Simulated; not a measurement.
RbCl (rock salt), conventional cell a = b = c = 6.614 Å, α = β = γ = 90.00°. The calculation uses the primitive cell of 2 atoms, to which meshes and values per cell refer.

The volume is varied about the relaxed value V₀ at fixed cell shape. Symmetry pins the atoms to their sites.

The numbers are results of r2SCAN (plane waves to 500 eV, PAW, scalar-relativistic), not measurements. k mesh 9×9×9 (Γ-centred), Fermi-Dirac smearing 0.05 eV. The energy includes the smearing's −TS. Stress and pressure are positive under compression. RbCl was relaxed with its symmetry unable to fall. The zero of ΔE is the relaxed starting cell.

### Question
Predict the ΔE (eV/atom) and P (GPa) at V/V₀ = 0.917, 0.967, 1.017, 1.050, 1.067, 1.083.

### Answer
```tsv
V/V₀	ΔE (eV/atom)	P (GPa)
0.917	0.0158	1.82
0.967	0.0023	0.63
1.017	0.0005	-0.26
1.050	0.0042	-0.71
1.067	0.0073	-0.91
1.083	0.0110	-1.09
```

(A scan under strain: stresses follow from slopes of the energy per volume, elastic moduli from its curvatures.)
